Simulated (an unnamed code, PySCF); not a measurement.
## HCl2Si (SMILES Cl[SiH]Cl, multiplicity 2): properties at several levels of theory

| quantity | value | level | conditions |
|---|---|---|---|
| dipole moment | 1.03 D | B3LYP/def2-TZVPD, PySCF | [1] |
| dipole moment | 1.08 D | B3LYP/def2-TZVPD, PySCF | [2] |
| dipole moment | 0.95 D | PBE/def2-TZVPD, PySCF | [2] |
| mean static polarisability | 58.1 bohr³ | B3LYP/def2-TZVPD, PySCF | [2] |
| mean static polarisability | 57.9 bohr³ | B3LYP/def2-TZVPD, PySCF | [1] |
| mean static polarisability | 59.7 bohr³ | PBE/def2-TZVPD, PySCF | [2] |
| atomisation energy | 260.6 kcal/mol | CCSD(T)/CBS(cc-pV(Q+d)Z,cc-pV(5+d)Z) + [CCSDT(Q) - CCSD(T)]/cc-pV(D+d)Z + core + X2C, the unnamed code | [3] |

[1] gas phase, geometry PBE0-D3(BJ)/def2-TZVP. [2] gas phase, geometry TPSSh-D3(BJ)/def2-TZVP. [3] electronic, to ground-state atoms. No spin-orbit coupling.

Each value carries the errors of the level beside it; levels differ from row to row.

The unnamed code is a program for electronic structure.
